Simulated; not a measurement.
ZnF₂:
Space group P4₂/mnm (No. 136); a = 4.630 Å, b = 4.630 Å, c = 3.088 Å, α = 90.00°, β = 90.00°, γ = 90.00°

```tsv
atom	site	symmetry	x	y	z
Zn	2a	m.mm	0.0000	0.0000	0.0000
F	4f	m.2m	0.3033	0.3033	0.0000
```

Relaxed with LDA.

Decompose the optical modes at the zone centre into irreducible representations, and say which are infrared and Raman allowed.

Point group 4/mmm: Γ_opt = A1g + A2g + A2u + B1g + 2B1u + B2g + Eg + 3Eu. Infrared: A2u, Eu. Raman: A1g, B1g, B2g, Eg.

Assign frequencies (DFPT, LDA (plane waves, PAW); without the LO–TO term).

B1g 49, B1u 117, Eu 161, A2g 240, Eu 251, Eg 256, A2u 311, A1g 355, B1u 374, Eu 406, B2g 533 cm⁻¹.

Subscripts of B labels follow the axes of the standard setting.

Space group P4_2/mnm (rutile). The LDA relaxation kept the symmetry of its start; phonons on a q-mesh show no instability.

Potentials: the later of the program's two PAW sets.
